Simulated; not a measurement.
The cell whose phonons are given is a generated cell of Sn: the first start was made by placing the elements on the sites of a structure type, and the end was not matched to a known phase here, so it may be hypothetical. Known forms of Sn include space group No. 141, 227.

Phonons of a relaxed structure of Sn by density-functional perturbation theory (low response-accuracy setting, no LO–TO term) at Γ and zone-boundary points with q components 0 or ½ of the primitive reciprocal vectors. Calculation: PBEsol (plane waves to 420 eV, PAW, scalar-relativistic). Γ-centred k-mesh 16×16×16, Fermi–Dirac smearing 0.05 eV. The values are rounded to 5 cm⁻¹; in metals and narrow-gap cells they move by 10 % and more with mesh and smearing.

```
Sn
1.0
    3.03140     0.00000     0.00000
    0.00000     3.03140     0.00000
    0.00000     0.00000     3.03140
Sn
1
Direct
  0.50000   0.50000   0.50000
```

Space group Pm-3m (No. 221), AFLOW prototype A_cP1_221_a (A_h).

```json
[
 {"q": "Γ", "wavenumbers (cm⁻¹; i marks imaginary)": "0 (×3)"},
 {"q": "X (½, 0, 0)", "wavenumbers (cm⁻¹; i marks imaginary)": "15i (×2), 135"},
 {"q": "M (½, ½, 0)", "wavenumbers (cm⁻¹; i marks imaginary)": "15, 130 (×2)"},
 {"q": "R (½, ½, ½)", "wavenumbers (cm⁻¹; i marks imaginary)": "115 (×3)"}
]
```

It is dynamically unstable: imaginary modes at X (½, 0, 0) (15i cm⁻¹).

Following the mode at X (½, 0, 0) (one member of a degenerate set): The pattern moves Sn by 1.00 (largest amplitude of each element, relative to the largest of all) and lowers the symmetry to Pmma (No. 51) in a cell of 2 atoms. On relaxation it does not go back: it reaches P6/mmm (No. 191), AFLOW prototype A_hP1_191_a (A_f, as in Sn), 0.05 eV/atom below the parent; volume -3.4 %.

```cif
data_Sn
_chemical_formula_sum 'Sn1'
_space_group_name_H-M_alt 'P6/mmm'
_space_group_IT_number 191
_space_group_name_Hall '-P 6 2'
_cell_length_a 3.20457
_cell_length_b 3.20457
_cell_length_c 3.02709
_cell_angle_alpha 90.000
_cell_angle_beta 90.000
_cell_angle_gamma 120.000
loop_
_atom_site_label
_atom_site_type_symbol
_atom_site_symmetry_multiplicity
_atom_site_Wyckoff_symbol
_atom_site_fract_x
_atom_site_fract_y
_atom_site_fract_z
_atom_site_occupancy
Sn1 Sn 1 b 0.00000 0.00000 0.50000 1
```

No spin polarisation in the result.
